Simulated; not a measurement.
Method: PBEsol, no spin polarisation; PAW, plane waves to 420 eV, 5×9×3 Γ-centred mesh, fermi-dirac occupations (width 0.1 eV), atoms fixed.

Computed maps in the lattice plane spanned by a (left to right, 6.35 Å, 19 points from zero) and b (bottom to top, 3.10 Å, 9 points from zero), 90° apart, at height 0.989 along c. The fields are smooth PAW ones with compensation charges, not the true ones near nuclei.

Valence density. Digits on a logarithmic scale: 0 up to 0.03 e/Å³, each further digit a factor of 1.6, 9 from 1.3 e/Å³ up:
```
5555665533478888765
5555444323578768765
5555554433578878765
5556676643467888765
5567888764346676665
6568878874334555566
6668847875323445567
5567888864335566666
5556787754457787665
```

ELF. Ten even steps from '0' (0.01) to '9' (0.90):
```
1123566521599768852
1111221101799106852
1112343201699437852
2225788741389989742
1258889982148887421
1268614995012343111
1268401996101122112
1258757994025665211
2247899961179998622
```

Problem. The cell is TlNi$_{2}$S$_{2}$. Which atoms lie within 0.2 Å of this plane, and where (fractions of a and b)?

Solution. S at (0.28, 0.25), S at (0.72, 0.75). The whole cell:
```yaml
crystal:
  lattice:
    - [6.34935, 0.00000, 0.00000]
    - [0.00000, 3.10416, 0.00000]
    - [-2.42982, 0.00000, 8.79562]
  atoms:
    - { symbol: S, position: [0.27830, 0.25000, 0.98910] }
    - { symbol: S, position: [0.72170, 0.75000, 0.01090] }
    - { symbol: Ni, position: [0.66450, 0.25000, 0.48020] }
    - { symbol: Ni, position: [0.33550, 0.75000, 0.51980] }
    - { symbol: Tl, position: [0.99710, 0.25000, 0.33780] }
    - { symbol: Tl, position: [0.00290, 0.75000, 0.66220] }
    - { symbol: S, position: [0.52600, 0.25000, 0.69330] }
    - { symbol: S, position: [0.47400, 0.75000, 0.30670] }
    - { symbol: Ni, position: [0.89430, 0.25000, 0.88570] }
    - { symbol: Ni, position: [0.10570, 0.75000, 0.11430] }
```

Origin: a known structure type with other elements, at an estimated volume, so it need not be a known compound. Caveats: no spin polarisation, so a magnetic state may lie lower; atoms or cell far from equilibrium.

Time and hardware: the run behind this (10 atoms in its input) took 23 s (wall time) on one thread (processor not recorded). The program was a development build.
